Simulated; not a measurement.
MoPt₂:
```cif
data_Mo2Pt4
_chemical_formula_sum 'Mo2 Pt4'
_space_group_name_H-M_alt 'Immm'
_space_group_IT_number 71
_space_group_name_Hall '-I 2 2'
_cell_length_a 2.77841
_cell_length_b 3.97474
_cell_length_c 8.36082
_cell_angle_alpha 90.000
_cell_angle_beta 90.000
_cell_angle_gamma 90.000
loop_
_atom_site_label
_atom_site_type_symbol
_atom_site_symmetry_multiplicity
_atom_site_Wyckoff_symbol
_atom_site_fract_x
_atom_site_fract_y
_atom_site_fract_z
_atom_site_occupancy
Mo1 Mo 2 a 0.00000 0.00000 0.00000 1
Pt1 Pt 4 i 0.00000 0.00000 0.33682 1
```
(The calculation used a cell of 3 atoms; values per cell refer to that cell.)

This is the PBE-relaxed structure.

Problem. All from DFT-PBE with PAW potentials, unless another level is named. Estimate the formation energy from the elements (no fitted shifts).

Solution. -0.38 eV/atom.

Problem. What about the density of states at the Fermi level?

Solution. 0.65 states/eV per atom (mean over ±0.08 eV).

Problem. And the gap with spin–orbit coupling?

Solution. none (metallic).

The workflow started from a Materials Project entry (that database holds measured and hypothetical structures alike); the Crystallography Open Database files this formula in space group No. 71, but the cells were not matched. Its standing as an ambient phase is unchecked. The PBE relaxation kept the symmetry of its start; of distortions, only those at the zone centre were tested. The run is not spin-polarised. The references are the lowest solids computed at this level, not always the standard phases. Spin–orbit coupling is left out wherever it is not named.

Potentials: the later of the program's two PAW sets.
